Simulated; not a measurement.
LaMg₃:
```yaml
crystal:
  lattice:
    - [0.00000, 3.75467, 3.75467]
    - [3.75467, 0.00000, 3.75467]
    - [3.75467, 3.75467, 0.00000]
  atoms:
    - { symbol: La, position: [0.00000, 0.00000, 0.00000] }
    - { symbol: Mg, position: [0.50000, 0.50000, 0.50000] }
    - { symbol: Mg, position: [0.25000, 0.25000, 0.25000] }
    - { symbol: Mg, position: [0.75000, 0.75000, 0.75000] }
```

Relaxed with PBE. Special points in fractions of this cell's reciprocal vectors: Γ (0.000, 0.000, 0.000); X (0.500, 0.000, 0.500); U (0.625, 0.250, 0.625); K (0.375, 0.375, 0.750); L (0.500, 0.500, 0.500); W (0.500, 0.250, 0.750).

List the band energies nearest the Fermi level at these points for PBE (plane waves, PAW).

In eV from the Fermi level; about four levels below and three above (degenerate sets whole), none deeper than 8.9 eV; points with the same levels are listed once.

| k | below | above |
|---|---|---|
| Γ | -5.73 -0.81 -0.81 -0.81 | 0.79 0.79 0.82 |
| X | -2.71 -2.30 -0.28 -0.28 | 0.88 1.53 1.60 |
| U | -2.72 -2.64 -0.58 -0.51 | 0.99 1.58 1.62 |
| L | -3.77 -3.50 -0.96 -0.96 | 0.63 1.20 1.20 |
| W | -3.06 -2.58 -2.58 -1.65 | 0.68 0.68 1.48 |

Space group Fm-3m. The workflow started from a Materials Project entry (that database holds measured and hypothetical structures alike); the Crystallography Open Database files this formula in space group No. 225, but the cells were not matched. Its standing as an ambient phase is unchecked. Symmetry was held in the PBE relaxation; its stability against distortions is not shown here. Spin–orbit coupling is left out wherever it is not named.

Potentials: the later of the program's two PAW sets.
